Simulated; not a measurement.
A run. Input:

Input:
```yaml
crystal:
  lattice:
    - [4.4550671064, 0.0, 0.0]
    - [-2.2275335532, 3.8582012897, 0.0]
    - [0.0, 0.0, 6.20927]
  atoms:
    - { symbol: In, position: [0.0, 0.0, 0.0] }
    - { symbol: In, position: [0.0, 0.0, 0.5] }
    - { symbol: Sb, position: [0.3333333333, 0.6666666667, 0.25] }
    - { symbol: Sb, position: [0.6666666667, 0.3333333333, 0.75] }
kpoints:
  mp_grid: { grid: [6, 6, 4] }
hamiltonian:
  xc: r2scan
  pseudopotentials: { paw: { folder: ./paw }, kind: paw }
scf:
  occupations: { method: gaussian, width: 0.05 }
relax:
  f_tol: 0.02
  max_steps: 150
  cell: {}
output: { eigenvalues: true }
```

Output (shortened):

```
Pseudopotential: In, paw, valence charge 13
Pseudopotential: Sb, paw, valence charge 15
Functional definition: r2SCAN
Crystal: 4 atoms, lattice volume = 106.728 Å³
Basis set: ecut = 500 eV, 2681 PW (Γ), exchange–correlation on 144×144×192 points (64 copies of the dense FFT grid, shifted against one another)
Bands: 34, of which v1, the nominal top of the filled ones, is band 28 counted from 1 (27 counted from 0)
Symmetry: 24 space group operations
Space group: P63/mmc (ITA 194), of the structure as read, at distance tolerance 4.7e-5 Å
k-points: 21 of 144
SCF 1 converged in 7 iterations: F = -24221.795742 eV  dr2 = 8.12e-8
relax step   1: F+E_penalty+E_count = -24221.79574250 eV  Δ(F+E_penalty+E_count) = +0.000e0 eV  max|allowed force component| = 2.220e-16 eV/Å  Δτ_max = 0.0000 Å  P = +6.041 GPa  Ω = 106.728 Å³  (7 SCF iters, dr2 threshold 1.00e-7 eV, accepted)
Crystal: 4 atoms, lattice volume = 114.470 Å³
Basis set: ecut = 500 eV, 2945 PW (Γ), exchange–correlation on 144×144×192 points (64 copies of the dense FFT grid, shifted against one another)
SCF 2 converged in 7 iterations: F = -24222.059225 eV  dr2 = 4.28e-8
relax step   2: F+E_penalty+E_count = -24222.05922464 eV  Δ(F+E_penalty+E_count) = -2.635e-1 eV  max|allowed force component| = 8.095e-17 eV/Å  Δτ_max = 0.0000 Å  P = +0.997 GPa  Ω = 114.470 Å³  energy of the carried Pulay correction = -5.610e-4 eV  (7 SCF …
Crystal: 4 atoms, lattice volume = 115.760 Å³
Basis set: ecut = 500 eV, 2917 PW (Γ), exchange–correlation on 144×144×192 points (64 copies of the dense FFT grid, shifted against one another)
SCF 3 converged in 6 iterations: F = -24222.152365 eV  dr2 = 6.13e-8
relax step   3: F+E_penalty+E_count = -24222.15236544 eV  Δ(F+E_penalty+E_count) = -9.314e-2 eV  max|allowed force component| = 1.272e-16 eV/Å  Δτ_max = 0.0000 Å  P = +0.060 GPa  Ω = 115.760 Å³  energy of the carried Pulay correction = -6.578e-4 eV  (6 SCF …
Crystal: 4 atoms, lattice volume = 115.591 Å³
SCF 4 converged in 6 iterations: F = -24222.167651 eV  dr2 = 9.67e-8
relax step   4: F+E_penalty+E_count = -24222.16765072 eV  Δ(F+E_penalty+E_count) = -1.529e-2 eV  max|allowed force component| = 1.226e-16 eV/Å  Δτ_max = 0.0000 Å  P = +0.072 GPa  Ω = 115.591 Å³  energy of the carried Pulay correction = -6.498e-4 eV  (6 SCF …
Crystal: 4 atoms, lattice volume = 114.946 Å³
Basis set: ecut = 500 eV, 2961 PW (Γ), exchange–correlation on 144×144×192 points (64 copies of the dense FFT grid, shifted against one another)
SCF 5 converged in 6 iterations: F = -24222.248236 eV  dr2 = 2.30e-7
relax step   5: F+E_penalty+E_count = -24222.24823586 eV  Δ(F+E_penalty+E_count) = -8.059e-2 eV  max|allowed force component| = 8.789e-17 eV/Å  Δτ_max = 0.0000 Å  P = -0.245 GPa  Ω = 114.946 Å³  energy of the carried Pulay correction = -6.145e-4 eV  (6 SCF …
Crystal: 4 atoms, lattice volume = 112.810 Å³
Basis set: ecut = 500 eV, 2889 PW (Γ), exchange–correlation on 144×144×192 points (64 copies of the dense FFT grid, shifted against one another)
SCF 6 converged in 6 iterations: F = -24222.237453 eV  dr2 = 2.46e-7
relax step   6: F+E_penalty+E_count = -24222.23745278 eV  Δ(F+E_penalty+E_count) = +1.078e-2 eV  max|allowed force component| = 1.596e-16 eV/Å  Δτ_max = 0.0000 Å  P = +0.452 GPa  Ω = 112.810 Å³  energy of the carried Pulay correction = -4.753e-4 eV  (6 SCF …
Crystal: 4 atoms, lattice volume = 114.294 Å³
Basis set: ecut = 500 eV, 2901 PW (Γ), exchange–correlation on 144×144×192 points (64 copies of the dense FFT grid, shifted against one another)
SCF 7 converged in 11 iterations: F = -24222.262168 eV  dr2 = 4.33e-12
relax step   7: F+E_penalty+E_count = -24222.26216790 eV  Δ(F+E_penalty+E_count) = -1.393e-2 eV  max|allowed force component| = 7.401e-17 eV/Å  Δτ_max = 0.0000 Å  P = -0.076 GPa  Ω = 114.294 Å³  energy of the carried Pulay correction = -5.733e-4 eV  (11 SCF iters, accepted)
Crystal: 4 atoms, lattice volume = 114.021 Å³
Basis set: ecut = 500 eV, 2913 PW (Γ), exchange–correlation on 144×144×192 points (64 copies of the dense FFT grid, shifted against one another)
SCF 8 converged in 5 iterations: F = -24222.262361 eV  dr2 = 2.20e-8
relax step   8: F+E_penalty+E_count = -24222.26236098 eV  Δ(F+E_penalty+E_count) = -1.931e-4 eV  max|allowed force component| = 7.170e-17 eV/Å  Δτ_max = 0.0000 Å  P = +0.038 GPa  Ω = 114.021 Å³  energy of the carried Pulay correction = -5.547e-4 eV  (5 SCF …
Crystal: 4 atoms, lattice volume = 114.021 Å³
Basis set: ecut = 500 eV, 2913 PW (Γ), exchange–correlation on 128×128×216 points (64 copies of the dense FFT grid, shifted against one another)
SCF 9 converged in 7 iterations: F = -24222.264009 eV  dr2 = 2.64e-11
relax step   9: F+E_penalty+E_count = -24222.26400926 eV  Δ(F+E_penalty+E_count) = -1.648e-3 eV  max|allowed force component| = 9.021e-17 eV/Å  Δτ_max = 0.0000 Å  P = +0.042 GPa  Ω = 114.021 Å³  stress off target by 5.22e-2 GPa  SCF on the basis re-selected …
Crystal: 4 atoms, lattice volume = 114.133 Å³
SCF 10 converged in 5 iterations: F = -24222.264012 eV  dr2 = 3.25e-9
relax step  10: F+E_penalty+E_count = -24222.26401172 eV  Δ(F+E_penalty+E_count) = -2.455e-6 eV  max|allowed force component| = 1.550e-16 eV/Å  Δτ_max = 0.0000 Å  P = -0.013 GPa  Ω = 114.133 Å³  energy of the carried Pulay correction = -7.779e-6 eV  (5 SCF …
Crystal: 4 atoms, lattice volume = 114.133 Å³
SCF 11 converged in 5 iterations: F = -24222.264020 eV  dr2 = 2.40e-11
relax step  11: F+E_penalty+E_count = -24222.26401991 eV  Δ(F+E_penalty+E_count) = -8.195e-6 eV  max|allowed force component| = 2.128e-16 eV/Å  Δτ_max = 0.0000 Å  P = -0.013 GPa  Ω = 114.133 Å³  stress off target by 2.18e-2 GPa  SCF on the basis re-selected …
SCF converged after 5 iterations
Stability not checked: this state was not tested for a lower state beside it, because too few of the mixer's solves of this state at the end of the SCF gave a …
Free energy (F): -24222.264020 eV
Harris-Foulkes:  -24222.264020 eV  (|F-HF|=3.27e-11)
Internal energy: -24222.261464 eV  (E = F + TS)
E sigma→0 (E₀):  -24222.262742 eV
Entropy (-TS):   -0.002556 eV (-0.639 meV/atom)
Fermi energy:    9.564589 eV
--- Per-component energies (eV) ---
  E_band       = -425.458014
  E_kinetic    = 758.419073
  E_local      = -5304.466929  (includes V_loc(G=0)·N_el)
  E_nonlocal   = 1435.163145
  E_hartree    = 2176.000958
  E_xc         = -444.298415
  E_vxc        = -379.462494  (∫ρ·V_xc dr)
  E_paw        = -17603.489833  (= ΣΔE_a)
  E_vpaw       = -1311.506181  (= ΣTr[D̂ρ^β])
  E_aug_tail   = -0.000067  (compensation charges beyond the density's cutoff)
  E_vtau       = 24.393217  (kinetic-family band-sum trace: ∫τ·v_τ [+ j·A + Jᵃ·Aᵃ] dr)
  E_ewald      = -5242.532608
  E_core_change = 2.943213  (= ΣΔE_core)
  E_smearing   = -0.002556  (= −TS)
  E_closure    = 0.000000  (closes the sum)
  Σ components = -24222.264020   (vs F -24222.264020, Δ=0.00e0)
--- Forces (eV/Å), atoms counted from 1 ---
  atom   1  In     0.00000000     0.00000000     0.00000000
  atom   2  In     0.00000000     0.00000000     0.00000000
  atom   3  Sb     0.00000000     0.00000000     0.00000000
  atom   4  Sb     0.00000000     0.00000000     0.00000000
  max |Σ_I F_I| component: 3.70e-17 eV/Å
--- Stress (GPa, compression-positive) ---
       -0.008310       0.000000       0.000000
        0.000000      -0.008310       0.000000
        0.000000       0.000000      -0.021838
  P = ⅓ Tr σ = -0.0128 GPa (-0.128 kbar)
--- Band table (eV; the first three rows and the last of 21) ---
  k-point 0: bands = ["-19.8254", "-19.8254", "-19.8250", "-19.8250", "-19.8233", "-19.8233", "-19.8195", "-19.8195", "-19.8122", "-19.8102", "-5.5139", "-5.5021", "-5.5021", "-5.4437", "-5.4437", "-5.4255", "-5.4255", "-5.3974", "-5.3974", "-5.3773", …
  k-point 1: bands = ["-19.8254", "-19.8254", "-19.8251", "-19.8251", "-19.8227", "-19.8227", "-19.8201", "-19.8201", "-19.8119", "-19.8105", "-5.4935", "-5.4929", "-5.4929", "-5.4513", "-5.4513", "-5.4222", "-5.4222", "-5.4026", "-5.4026", "-5.3969", …
  k-point 2: bands = ["-19.8252", "-19.8252", "-19.8252", "-19.8252", "-19.8214", "-19.8214", "-19.8214", "-19.8214", "-19.8112", "-19.8112", "-5.4713", "-5.4713", "-5.4713", "-5.4713", "-5.4448", "-5.4448", "-5.4133", "-5.4133", "-5.4133", "-5.4133", …
  k-point 20: bands = ["-19.8234", "-19.8234", "-19.8232", "-19.8232", "-19.8218", "-19.8218", "-19.8208", "-19.8208", "-19.8071", "-19.8071", "-5.5348", "-5.5348", "-5.4920", "-5.4920", "-5.4170", "-5.4170", "-5.4062", "-5.4062", "-5.4012", "-5.4012", …
--- Relaxed structure (9 steps of the walk, 8 accepted, 2 SCFs on fresh bases) ---
  F+E_penalty+E_count = -24222.26401991 eV   max|allowed force component| = 2.128e-16 eV/Å   (the final SCF, on the basis selected at the relaxed cell)
  cell:  # Å, volume = 114.1326 Å³
    - [4.227549816861599, 0.0, 0.0]
    - [-2.1137749084307993, 3.6611655371663954, 0.0]
    - [0.0, 0.0, 7.373976375143089]
  atoms:
    - { symbol: In, position: [0.0, 0.0, 0.0] }
    - { symbol: In, position: [0.0, 0.0, 0.5] }
    - { symbol: Sb, position: [0.33333333333333326, 0.6666666666666666, 0.25] }
    - { symbol: Sb, position: [0.6666666666666666, 0.33333333333333326, 0.75] }
```

Cost: very roughly 110 core-seconds on shared cores.

Space group P6_3/mmc (NiAs type). The start of the workflow was typed in or built on a structure type; neither database checked (COD, Materials Project) lists it. It is not the phase usual at ambient conditions (space group No. 216). The cell was relaxed with r²SCAN under the symmetry of its start; whether a distortion lowers the energy is not shown. Spin–orbit coupling is left out wherever it is not named.

Potentials: the earlier of the program's two PAW sets. The files were generated under PBE; for other functionals the program regenerates the frozen cores, and for LDA and PBEsol the local potential too.

The program is a plane-wave DFT code.
